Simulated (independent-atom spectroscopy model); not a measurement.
# AsS₂: ion backscattering

Material: AsS₂, density 3.163 g/cm³ (from a DFT-relaxed cell). Calculated for a thin film: kinematic factor at the mean atomic weight, Rutherford cross section in the laboratory frame with L'Ecuyer screening, area = atoms × cross section. Energy loss, isotope splitting and nuclear resonances are left out, resolution is ideal, and atoms about as light as the ion give no peak.

Input settings:

```yaml
task: "rbs"
elements: ["As", "S"]
counts: [1, 2]
density: 3.163   # g/cm^3
ion: "He"
ion_energy: 2.0   # MeV
scattering_angle: 170   # deg
```

Conditions: 2 MeV ⁴He ions, scattering angle 170°.

```csv
energy (keV),assignment,relative intensity,kinematic factor,cross section (b/sr)
1215,S,46.0,0.6076,0.326
1617,As,100.0,0.8087,1.42
```

Q: How do the shares of the listed intensity compare with the atomic fractions?

A: As: 68.5 % of the intensity, 33.3 % of the atoms; S: 31.5 % of the intensity, 66.7 % of the atoms. The Rutherford cross section grows roughly as Z².
